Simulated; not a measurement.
LaScO3 in space group Pnma (No. 62; La on 4c, Sc on 4a, O on 4c, O on 8d) at seven volumes, LDA in a plane-wave PAW code, shape and atoms relaxed at each. One row is withheld.

```
V (Å³/atom)  P (GPa)  gap on the k-mesh (eV)
-----------  -------  ----------------------
11.573         20.67                    3.97
11.954         12.66                    3.96
12.336             ?                       ?
12.717         -0.01                    3.90
13.099         -4.99                    3.86
13.480         -9.23                    3.82
13.862        -12.80                    3.77
```

Problem. Fit the shown pressures and predict the withheld one.

Solution. P = (3/2)B₀(x^(7/2) − x^(5/2))[1 + (3/4)(B′ − 4)(x − 1)] with x = (V₀/V)^(2/3). Least squares on the six rows gives V₀ = 12.716 Å³/atom, B₀ = 179 GPa, B′ = 4.33. At V = 12.336, x = 1.0204 and P = 5.80 GPa. The run itself gave 5.83 GPa.

Problem. Do the same for the gap.

Solution. A parabola in y = ln(V/V₀) gives E_g = 3.90 + (-1.2)y + (-4)y² eV; at y = -0.0303 that is 3.93 eV. The run gave 3.93 eV.

Symmetry was held in the LDA relaxation; of distortions, only those at the zone centre were tested. The run is not spin-polarised. Scalar-relativistic: spin–orbit coupling is off unless named, which matters more the heavier the elements.

Potentials: the later of the program's two PAW sets.
